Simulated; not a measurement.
As:
```
As
1.0
    1.87997     1.08540     3.32902
   -1.87997     1.08540     3.32902
    0.00000    -2.17081     3.32902
As
2
Cartesian
  0.00000   0.00000   2.30241
  0.00000   0.00000   7.68466
```

Relaxed with LDA. Special points in fractions of this cell's reciprocal vectors: Γ (0.000, 0.000, 0.000); T (0.500, 0.500, 0.500); H2 (0.762, 0.238, 0.500); H0 (0.500, -0.238, 0.238); L (0.500, 0.000, 0.000); S0 (0.369, -0.369, 0.000); S2 (0.631, 0.000, 0.369); F (0.500, 0.000, 0.500).

Q: List the band energies nearest the Fermi level at these points for LDA in a plane-wave PAW code.

A: In eV from the Fermi level; about four levels below and three above (degenerate sets whole), none deeper than 8.9 eV; points with the same levels are listed once.

```json
[
 {"k": "Γ", "below": "-5.60 -2.44 -2.15 -2.15", "above": "2.12 3.14 3.14"},
 {"k": "T", "below": "-1.78 -1.78 -0.72", "above": "0.28 0.28 1.52"},
 {"k": "H2", "below": "-6.16 -5.89 -1.07", "above": "0.96 5.46 5.56"},
 {"k": "L", "below": "-2.63 -2.43 -0.38 -0.33", "above": "0.20 0.81 9.46"},
 {"k": "S0", "below": "-6.52 -3.81 -3.63", "above": "3.31 3.70 5.10"},
 {"k": "F", "below": "-6.52 -4.49 -4.42", "above": "1.51 5.77 6.75"}
]
```

Space group R-3m (A7 (α-As type)). The LDA relaxation kept the symmetry of its start. Scalar-relativistic: spin–orbit coupling is off unless named, which matters more the heavier the elements.

Potentials: the later of the program's two PAW sets.
